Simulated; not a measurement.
Input:

Input:
```yaml
crystal:
  lattice:
    - [3.6381373829, 0.0, 0.0]
    - [0.0, 3.6381373829, 0.0]
    - [0.0, 0.0, 3.6381373829]
  atoms:
    - { symbol: Ni, position: [0.0, 0.5, 0.5] }
    - { symbol: Ni, position: [0.5, 0.0, 0.5] }
    - { symbol: Ni, position: [0.5, 0.5, 0.0] }
    - { symbol: Sn, position: [0.0, 0.0, 0.0] }
kpoints:
  mp_grid: { grid: [11, 11, 11] }
  band_path:
    path:
      - [[0.0, 0.0, 0.0], [0.0, 0.5, 0.0], [0.5, 0.5, 0.0], [0.0, 0.0, 0.0], [0.5, 0.5, 0.5], [0.0, 0.5, 0.0]]  # Γ-X-M-Γ-R-X
      - [[0.5, 0.5, 0.5], [0.5, 0.5, 0.0]]  # R-M
    npoints: 18
basis: { xc_grid: 2 }
hamiltonian:
  xc: lda
  pseudopotentials: { kind: paw }
scf:
  n_extra_bands: 8
  convergence: { dr2_threshold: 0.0000000001 }
  occupations: { method: gaussian, width: 0.1 }
checkpoint: { write: metal.run }
output:
  forces: true
  stress: true
  eigenvalues: true
  cutoff_correction: 700 eV
  dos:
    e_range: [-15.0, 12.0]
    de: 0.05
    nscf_kmesh: { grid: [17, 17, 17] }
    projected: { site_lists: { cell: [Ni, Sn] } }
```

Output (shortened):

```
Pseudopotential: Ni, paw, valence charge 18
Pseudopotential: Sn, paw, valence charge 14
Functional definition: SPW92
Crystal: 4 atoms, lattice volume = 48.155 Å³
Basis set: ecut = 420 eV, 925 PW (Γ), exchange–correlation on 50×50×50 points (8 copies of the dense FFT grid, shifted against one another)
Bands: 42, of which v1, the nominal top of the filled ones, is band 34 counted from 1 (33 counted from 0)
Symmetry: 48 space group operations
Space group: Pm-3m (ITA 221), of the structure as read, at distance tolerance 3.6e-5 Å
k-points: 56 of 1331
SCF iter   1: F=—  HF=-23200.605911 eV  |F-HF|=—  |Δ(HF+E_count)|=         —  Δρ=2.12e-2  dr2=9.67e-2  ethr=1.77e-3  ⟨swp⟩=5.8  Hψ=8760  notcnv=0  defer=40
preconditioner: auto → Kerker (q_TF=auto, 2.890 Å⁻¹)
SCF iter   2: F=—  HF=-23200.585374 eV  |F-HF|=—  |Δ(HF+E_count)|=   2.05e-2  Δρ=5.69e-3  dr2=6.37e-3  ethr=1.42e-4  ⟨swp⟩=2.5  Hψ=4381  notcnv=0  defer=149
SCF iter   3: F=—  HF=-23200.583947 eV  |F-HF|=—  |Δ(HF+E_count)|=   1.43e-3  Δρ=1.71e-3  dr2=7.65e-4  ethr=9.37e-6  ⟨swp⟩=2.6  Hψ=3450  notcnv=0  defer=149
SCF iter   4: F=—  HF=-23200.583659 eV  |F-HF|=—  |Δ(HF+E_count)|=   2.89e-4  Δρ=3.86e-4  dr2=1.07e-4  ethr=1.12e-6  ⟨swp⟩=2.4  Hψ=3138  notcnv=0  defer=149
SCF iter   5: F=—  HF=-23200.583638 eV  |F-HF|=—  |Δ(HF+E_count)|=   2.06e-5  Δρ=1.87e-4  dr2=2.58e-5  ethr=1.57e-7  ⟨swp⟩=1.9  Hψ=2527  notcnv=0  defer=149
SCF iter   6: F=—  HF=-23200.583640 eV  |F-HF|=—  |Δ(HF+E_count)|=   2.09e-6  Δρ=3.49e-5  dr2=6.06e-7  ethr=3.79e-8  ⟨swp⟩=2.1  Hψ=3095  notcnv=0  defer=149
SCF iter   7: F=—  HF=-23200.583642 eV  |F-HF|=—  |Δ(HF+E_count)|=   1.18e-6  Δρ=1.44e-5  dr2=9.76e-8  ethr=8.92e-10  ⟨swp⟩=2.4  Hψ=3850  notcnv=0  defer=149
SCF iter   8: F=—  HF=-23200.583642 eV  |F-HF|=—  |Δ(HF+E_count)|=   2.60e-8  Δρ=4.11e-6  dr2=9.36e-9  ethr=1.44e-10  ⟨swp⟩=2.2  Hψ=3165  notcnv=0  defer=149
SCF iter  10: F=-23200.583642 eV  HF=-23200.583642 eV  |F-HF|=3.27e-11  |Δ(HF+E_count)|=  1.56e-10  Δρ=5.11e-7  dr2=4.94e-11  ethr=1.00e-12  ⟨swp⟩=9.6  Hψ=11595  notcnv=0
SCF 1 converged in 10 iterations: F = -23200.583642 eV  dr2 = 4.94e-11
NSCF: frozen V_eff on 110 k-points
NSCF: frozen V_eff on 165 k-points
SCF converged after 10 iterations
Free energy (F): -23200.583642 eV
Harris-Foulkes:  -23200.583642 eV  (|F-HF|=3.27e-11)
Internal energy: -23200.574078 eV  (E = F + TS)
E sigma→0 (E₀):  -23200.578860 eV
Entropy (-TS):   -0.009563 eV (-2.391 meV/atom)
Estimated correction to a cutoff of 700 eV: -0.013150 eV
Fermi energy:    18.513382 eV
--- Per-component energies (eV) ---
  E_band       = -785.808681
  E_kinetic    = 1051.789411
  E_local      = -11204.575600  (includes V_loc(G=0)·N_el)
  E_nonlocal   = 1898.854634
  E_hartree    = 4928.004600
  E_xc         = -635.781419
  E_vxc        = -431.379815  (∫ρ·V_xc dr)
  E_paw        = -8698.223747  (= ΣΔE_a)
  E_vpaw       = -1956.508459  (= ΣTr[D̂ρ^β])
  E_aug_tail   = 0.001323  (compensation charges beyond the density's cutoff)
  E_ewald      = -10542.370539
  E_core_change = 1.727260  (= ΣΔE_core)
  E_smearing   = -0.009563  (= −TS)
  E_closure    = 0.000000  (closes the sum)
  Σ components = -23200.583642   (vs F -23200.583642, Δ=0.00e0)
  [band-id]    e_kinetic+e_local+e_nonlocal+2·e_hartree+e_vxc+e_vpaw+e_augmentation_tail = -785.809307   (vs E_band -785.808681, Δ=-6.26e-4)
--- Forces (eV/Å), atoms counted from 1 ---
  atom   1  Ni     0.00000000     0.00000000     0.00000000
  atom   2  Ni     0.00000000     0.00000000     0.00000000
  atom   3  Ni     0.00000000     0.00000000     0.00000000
  atom   4  Sn     0.00000000     0.00000000     0.00000000
  max |Σ_I F_I| component: 0.0 eV/Å
--- Stress (GPa, compression-positive) ---
       -0.000251       0.000000       0.000000
        0.000000      -0.000251       0.000000
        0.000000       0.000000      -0.000251
  P = ⅓ Tr σ = -0.0003 GPa (-0.003 kbar)
--- Band table (eV; the first three rows and the last of 56) ---
  k-point 0: bands = ["-83.5806", "-83.5578", "-83.5578", "-44.4897", "-44.4897", "-44.4897", "-44.4587", "-44.4587", "-44.4587", "-44.2791", "-44.2791", "-44.2791", "-2.6811", "-2.6811", "-2.6112", "-2.6112", "-2.6112", "6.6690", "14.2429", "15.1257", …
  k-point 1: bands = ["-83.5802", "-83.5582", "-83.5578", "-44.4888", "-44.4888", "-44.4887", "-44.4590", "-44.4590", "-44.4588", "-44.2803", "-44.2796", "-44.2796", "-2.6797", "-2.6731", "-2.6115", "-2.6115", "-2.6108", "6.7646", "14.2483", "14.9647", …
  k-point 2: bands = ["-83.5790", "-83.5594", "-83.5578", "-44.4864", "-44.4864", "-44.4859", "-44.4600", "-44.4600", "-44.4590", "-44.2836", "-44.2811", "-44.2811", "-2.6759", "-2.6517", "-2.6123", "-2.6123", "-2.6097", "7.0478", "13.9905", "14.6894", …
  k-point 55: bands = ["-83.5657", "-83.5652", "-83.5652", "-44.5135", "-44.5132", "-44.5132", "-44.4219", "-44.4219", "-44.4216", "-44.3841", "-44.2503", "-44.2503", "-2.6634", "-2.6634", "-2.6634", "-2.5311", "-2.5311", "10.6636", "14.2978", "14.6415", …
```

Cost: very roughly 50 core-seconds on shared cores.

The workflow started from a Materials Project entry (that database holds measured and hypothetical structures alike); the Crystallography Open Database files this formula in space group No. 221, but the cells were not matched. Its standing as an ambient phase is unchecked. The LDA relaxation kept the symmetry of its start; of distortions, only those at the zone centre were tested. The run is not spin-polarised. Spin–orbit coupling is left out wherever it is not named.

Potentials: the later of the program's two PAW sets.

The program is a plane-wave DFT code.
